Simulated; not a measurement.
A geometry of AlFe away from equilibrium: step 15 of the relaxation of a generated cell, AlFe placed in the AFLOW prototype AB_hP12_194_df_ce (B18, as in CuS). Calculation: PBE (plane waves to 420 eV, PAW, scalar-relativistic). Γ-centred k-mesh 9×9×2 on the run's cell (coarser than for final values), Fermi–Dirac smearing 0.05 eV.

```xyz
12
Lattice="4.0561 0.0000 0.0000 -2.0280 3.5127 0.0000 0.0000 0.0000 10.4284" Properties=species:S:1:pos:R:3:forces:R:3 pbc="T T T" free_energy=-30108.921 pressure_GPa=7.9
Al     0.0000     2.3418     7.8213    0.0000    0.0000    0.0000
Al     2.0280     1.1709     2.6071    0.0000    0.0000    0.0000
Al     0.0000     2.3418     0.3066    0.0000    0.0000    0.0154
Al     2.0280     1.1709     5.5208    0.0000    0.0000    0.0154
Al     2.0280     1.1709    10.1218    0.0000    0.0000   -0.0154
Al     0.0000     2.3418     4.9076    0.0000    0.0000   -0.0154
Fe     0.0000     2.3418     2.6071    0.0000    0.0000    0.0000
Fe     2.0280     1.1709     7.8213    0.0000    0.0000    0.0000
Fe     0.0000     0.0000     1.3134    0.0000    0.0000   -0.0141
Fe     0.0000     0.0000     6.5276    0.0000    0.0000   -0.0141
Fe     0.0000     0.0000     9.1150    0.0000    0.0000    0.0141
Fe     0.0000     0.0000     3.9008    0.0000    0.0000    0.0141
```

Positions in Å, forces in eV/Å, free energy of the cell in eV (comparable only within this code, potentials and settings). Largest force: 0.02 eV/Å, on Al3, Al4, Al5, Al6 (atoms numbered as listed); the geometry lies 0.03 eV/atom above the end of its relaxation.

Spin-polarised start, with parallel moments on Fe.

Spin state reached: ferromagnetic (net 0.93 μB/atom), from parallel starting moments; other spin orders were not run from this start.

The run could not lose the symmetry of its start: the end is stationary, and may be a saddle point rather than a minimum.

The end of the path is a generated cell of AlFe: the first start was made by placing the elements on the sites of a structure type, and the end was not matched to a known phase here, so it may be hypothetical. Known forms of AlFe include space group No. 221.
